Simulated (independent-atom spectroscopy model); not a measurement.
Model calculation of the angle-resolved photoelectron peak ratio of a uniform film on a substrate, with effective attenuation lengths from TPP-2M inelastic mean free paths (nominal band gaps) corrected for elastic scattering by the single-scattering albedo, Dirac-Hartree-Slater cross sections, magic-angle geometry in the dipole approximation. Angles are from the surface normal. Film Ir (20.67 g/cm³) on Si (2.33 g/cm³), photon energy 1486.7 eV, peaks Ir 4d5/2 (film) and Si 2s (substrate).

Attenuation lengths: 1.06 nm for the film peak in the film, 1.16 nm for the substrate peak in the film and 2.75 nm in the substrate.

Question: The model is R = R∞·[1 − exp(−d/(L_f cos θ))]/exp(−d/(L_s cos θ)), with L_f and L_s the lengths of the film and substrate peaks in the film, and R∞ = 5.670 the ratio of the two bulk signals. How thick is the film?

| emission angle (°) | film/substrate ratio |
| --- | --- |
| 0 | 7.41 |
| 10 | 7.58 |
| 20 | 8.11 |
| 30 | 9.15 |
| 40 | 11.1 |
| 45 | 12.6 |
| 50 | 14.8 |
| 55 | 18.1 |

Answer: d = 0.93 nm. At normal emission 1 − exp(−d/L_f) = 0.585 and exp(−d/L_s) = 0.448, which gives R ≈ 7.41.
